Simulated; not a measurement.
Input file for the program:

Input:
```yaml
crystal:
  lattice:
    - [2.4959935349, 4.2961790735, 0.0]
    - [-2.4959935349, 4.2961790735, 0.0]
    - [-1.6802684835, 0.0, 5.0710846234]
  atoms:
    - { symbol: W, position: [0.6692685825, 0.9937535506, 0.0089605834] }
    - { symbol: W, position: [0.0062464494, 0.3307314175, 0.0089605834] }
    - { symbol: W, position: [0.3227802758, 0.6772197242, 0.9844198275] }
    - { symbol: W, position: [0.5082118512, 0.4917881488, 0.5216819003] }
    - { symbol: N, position: [0.9060330444, 0.0939669556, 0.7500703594] }
    - { symbol: N, position: [0.5881905629, 0.7447881805, 0.7474285569] }
    - { symbol: N, position: [0.2552118195, 0.4118094371, 0.7474285569] }
    - { symbol: N, position: [0.7355569866, 0.5805661682, 0.2502899213] }
    - { symbol: N, position: [0.4194338318, 0.2644430134, 0.2502899213] }
    - { symbol: N, position: [0.0964165959, 0.9035834041, 0.2524597896] }
kpoints:
  mp_grid: { grid: [10, 10, 8] }
  band_path:
    path:
      - [[0.0, 0.0, 0.0], [0.5, 0.5, 0.0], [0.5, 0.5, 0.5], [0.0, 0.0, 0.5], [0.0, 0.0, 0.0]]  # Γ-Y-M-A-Γ
      - [[0.0, 0.5, 0.5], [0.0, 0.0, 0.0], [0.0, 0.5, 0.0]]  # L_2-Γ-V_2
    npoints: 18
hamiltonian:
  xc: r2scan
  pseudopotentials: { paw: { folder: ./paw }, kind: paw }
scf:
  n_extra_bands: 20
  convergence: { dr2_threshold: 0.0000000001 }
  occupations: { method: gaussian, width: 0.05 }
checkpoint: { write: metal.run }
output:
  forces: true
  stress: true
  eigenvalues: true
  cutoff_correction: 700 eV
  dos:
    e_range: [-15.0, 12.0]
    de: 0.05
    nscf_kmesh: { grid: [15, 15, 12] }
    projected: { site_lists: { cell: [N, W] } }
```

Output (shortened):

```
Pseudopotential: W, paw, valence charge 14
Pseudopotential: N, paw, valence charge 5
Functional definition: r2SCAN
Crystal: 10 atoms, lattice volume = 108.757 Å³
Basis set: ecut = 500 eV, 2737 PW (Γ), exchange–correlation on 160×160×160 points (64 copies of the dense FFT grid, shifted against one another)
Bands: 63, of which v1, the nominal top of the filled ones, is band 43 counted from 1 (42 counted from 0)
Symmetry: 2 space group operations
Space group: Cm (ITA 8), of the structure as read, at distance tolerance 4.8e-5 Å
k-points: 227 of 800 (time reversal used)
SCF iter   1: F=—  HF=-43911.385189 eV  |F-HF|=—  |Δ(HF+E_count)|=         —  Δρ=1.28e-1  dr2=2.21e1  dr2_τ=2.73e0  ethr=3.10e-3  ⟨swp⟩=6.0  Hψ=55408  notcnv=0  defer=1239
preconditioner: auto → Kerker (q_TF=auto, 2.624 Å⁻¹)
SCF iter   2: F=—  HF=-43907.390050 eV  |F-HF|=—  |Δ(HF+E_count)|=    4.00e0  Δρ=4.40e-2  dr2=1.83e0  dr2_τ=8.17e-1  ethr=3.10e-3  ⟨swp⟩=3.0  Hψ=25565  notcnv=0  defer=3106
preconditioner: auto → Resta (q_TF=auto, 2.624 Å⁻¹)
SCF iter   3: F=—  HF=-43907.491796 eV  |F-HF|=—  |Δ(HF+E_count)|=   1.02e-1  Δρ=2.19e-2  dr2=3.77e-1  dr2_τ=3.32e-2  ethr=2.13e-3  ⟨swp⟩=2.0  Hψ=17781  notcnv=0  defer=3108
SCF iter   4: F=—  HF=-43907.536929 eV  |F-HF|=—  |Δ(HF+E_count)|=   4.51e-2  Δρ=7.89e-3  dr2=1.51e-1  dr2_τ=2.68e-2  ethr=4.38e-4  ⟨swp⟩=2.2  Hψ=18798  notcnv=0  defer=3108
SCF iter   5: F=—  HF=-43907.524070 eV  |F-HF|=—  |Δ(HF+E_count)|=   1.29e-2  Δρ=2.09e-3  dr2=5.33e-3  dr2_τ=3.21e-4  ethr=1.76e-4  ⟨swp⟩=2.1  Hψ=17353  notcnv=0  defer=3108
SCF iter   6: F=—  HF=-43907.524869 eV  |F-HF|=—  |Δ(HF+E_count)|=   7.99e-4  Δρ=1.06e-3  dr2=1.97e-3  dr2_τ=2.81e-4  ethr=6.19e-6  ⟨swp⟩=2.0  Hψ=17596  notcnv=0  defer=3108
SCF iter   7: F=—  HF=-43907.524653 eV  |F-HF|=—  |Δ(HF+E_count)|=   2.16e-4  Δρ=3.31e-4  dr2=1.13e-4  dr2_τ=1.46e-5  ethr=2.29e-6  ⟨swp⟩=2.0  Hψ=16740  notcnv=0  defer=3108
SCF iter   8: F=—  HF=-43907.524671 eV  |F-HF|=—  |Δ(HF+E_count)|=   1.80e-5  Δρ=1.13e-4  dr2=1.90e-5  dr2_τ=1.51e-6  ethr=1.32e-7  ⟨swp⟩=2.0  Hψ=17334  notcnv=0  defer=3108
SCF iter  14: F=-43907.524669 eV  HF=-43907.524669 eV  |F-HF|=7.28e-12  |Δ(HF+E_count)|=    0.00e0  Δρ=1.23e-7  dr2=2.10e-11  dr2_τ=2.48e-12  ethr=1.00e-12  ⟨swp⟩=14.2  Hψ=77003  notcnv=0
SCF 1 converged in 14 iterations: F = -43907.524669 eV  dr2 = 2.10e-11
NSCF: frozen V_eff on 110 k-points
NSCF: frozen V_eff on 728 k-points
SCF converged after 14 iterations
Free energy (F): -43907.524669 eV
Harris-Foulkes:  -43907.524669 eV  (|F-HF|=7.28e-12)
Internal energy: -43907.524402 eV  (E = F + TS)
E sigma→0 (E₀):  -43907.524535 eV
Entropy (-TS):   -0.000267 eV (-0.027 meV/atom)
Estimated correction to a cutoff of 700 eV: -0.021755 eV
Fermi energy:    16.701905 eV
--- Per-component energies (eV) ---
  E_band       = -579.769249
  E_kinetic    = 2459.221895
  E_local      = -4531.372426  (includes V_loc(G=0)·N_el)
  E_nonlocal   = 107.753847
  E_hartree    = 1806.581522
  E_xc         = -1354.328070
  E_vxc        = -1508.345588  (∫ρ·V_xc dr)
  E_paw        = -35206.334169  (= ΣΔE_a)
  E_vpaw       = -800.878601  (= ΣTr[D̂ρ^β])
  E_aug_tail   = 0.000255  (compensation charges beyond the density's cutoff)
  E_vtau       = 80.688430  (kinetic-family band-sum trace: ∫τ·v_τ [+ j·A + Jᵃ·Aᵃ] dr)
  E_ewald      = -7186.517254
  E_core_change = -2.530004  (= ΣΔE_core)
  E_smearing   = -0.000267  (= −TS)
  E_closure    = 0.000000  (closes the sum)
  Σ components = -43907.524669   (vs F -43907.524669, Δ=0.00e0)
  [band-id]    e_kinetic+e_local+e_nonlocal+2·e_hartree+e_vxc+e_vpaw+e_augmentation_tail+e_vtau = -579.769143   (vs E_band -579.769249, Δ=1.06e-4)
--- Forces (eV/Å), atoms counted from 1 ---
  atom   1  W     -0.00014414    -0.00018631    -0.00129482
  atom   2  W     -0.00014414     0.00018631    -0.00129482
  atom   3  W     -0.00028571     0.00000000    -0.00175582
  atom   4  W      0.00148874     0.00000000    -0.00484564
  atom   5  N      0.00088974     0.00000000     0.00112892
  atom   6  N     -0.00062556    -0.00009142     0.00198259
  atom   7  N     -0.00062556     0.00009142     0.00198259
  atom   8  N     -0.00008187    -0.00016493     0.00143462
  atom   9  N     -0.00008187     0.00016493     0.00143462
  atom  10  N     -0.00039287     0.00000000     0.00123085
  max |Σ_I F_I| component: 3.24e-6 eV/Å
--- Stress (GPa, compression-positive) ---
        0.000094       0.000000      -0.002042
        0.000000       0.003785       0.000000
       -0.002042       0.000000       0.004674
  P = ⅓ Tr σ = 0.0029 GPa (0.029 kbar)
--- Band table (eV; the first three rows and the last of 227) ---
  k-point 0: bands = ["-61.5525", "-60.3978", "-60.3273", "-60.2689", "-25.3759", "-25.0394", "-25.0234", "-24.3256", "-24.2996", "-24.2171", "-24.1902", "-24.0156", "-23.8721", "-23.8480", "-23.5845", "-23.5628", "-2.2267", "-0.0196", "0.0821", "0.7979", …
  k-point 1: bands = ["-61.5525", "-60.3979", "-60.3273", "-60.2690", "-25.3641", "-25.0406", "-25.0222", "-24.3241", "-24.3008", "-24.2174", "-24.1916", "-24.0287", "-23.8719", "-23.8479", "-23.5843", "-23.5628", "-2.1500", "-0.0005", "0.0559", "0.8142", …
  k-point 2: bands = ["-61.5523", "-60.3980", "-60.3273", "-60.2691", "-25.3344", "-25.0439", "-25.0193", "-24.3204", "-24.3039", "-24.2179", "-24.1959", "-24.0601", "-23.8717", "-23.8478", "-23.5839", "-23.5629", "-1.9367", "-0.0027", "0.0481", "0.6078", …
  k-point 226: bands = ["-61.5521", "-60.3668", "-60.3465", "-60.2817", "-25.2971", "-25.0528", "-25.0198", "-24.5382", "-24.1692", "-24.1514", "-24.0241", "-23.9503", "-23.8700", "-23.7733", "-23.7713", "-23.7580", "-0.5979", "-0.4421", "-0.1160", "0.0527", …
```

Cost: roughly 26 core-minutes on shared cores.

The first step of the workflow began from a Materials Project structure, measured or hypothetical; the Crystallography Open Database copy checked does not list it. Its standing as an ambient phase is unchecked. The r²SCAN relaxation kept the symmetry of its start; whether a distortion lowers the energy is not shown. The run is not spin-polarised. A small band overlap can be real or an error of a semilocal functional. Spin–orbit coupling is left out wherever it is not named.

Potentials: the earlier of the program's two PAW sets. The files were generated under PBE; for other functionals the program regenerates the frozen cores, and for LDA and PBEsol the local potential too.

The program is a plane-wave DFT code.
